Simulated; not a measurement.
TaSi2:
```cif
data_Si6Ta3
_chemical_formula_sum 'Si6 Ta3'
_space_group_name_H-M_alt 'P 1'
_space_group_IT_number 1
_cell_length_a 4.77993
_cell_length_b 4.77993
_cell_length_c 6.55385
_cell_angle_alpha 90.000
_cell_angle_beta 90.000
_cell_angle_gamma 120.000
loop_
_space_group_symop_operation_xyz
  'x, y, z'
loop_
_atom_site_label
_atom_site_type_symbol
_atom_site_fract_x
_atom_site_fract_y
_atom_site_fract_z
_atom_site_occupancy
Si1 Si 0.15819 0.31638 0.50000 1
Si2 Si 0.84181 0.15819 0.83333 1
Si3 Si 0.68362 0.84181 0.16667 1
Si4 Si 0.84181 0.68362 0.50000 1
Si5 Si 0.15819 0.84181 0.83333 1
Si6 Si 0.31638 0.15819 0.16667 1
Ta1 Ta 0.50000 0.00000 0.50000 1
Ta2 Ta 0.50000 0.50000 0.83333 1
Ta3 Ta 0.00000 0.50000 0.16667 1
```

Relaxed with r²SCAN.

Q: Decompose the optical modes at the zone centre into irreducible representations, and say which are infrared and Raman allowed.

A: Point group 622: Γ_opt = A1 + 2A2 + 3B1 + 2B2 + 4E1 + 4E2. Infrared: A2, E1. Raman: A1, E1, E2.

Q: Assign frequencies (DFPT, r²SCAN (plane waves, PAW)).

A: B2 112, E1 153, E2 156, B1 172, A2 233, E1 233, B2 254, E1 269, E2 299, B1 304, E2 344, A1 366, E1 367, A2 376, B1 379, E2 412 cm⁻¹.

Subscripts of B labels follow the axes of the standard setting.

Space group P6_222. Symmetry was held in the r²SCAN relaxation. No spin polarisation was allowed. As this level gives no gap, phonon frequencies hold no LO–TO term and depend on the k-mesh and smearing (Fermi–Dirac, 0.1 eV here). Spin–orbit coupling is left out wherever it is not named.

Potentials: the later of the program's two PAW sets.
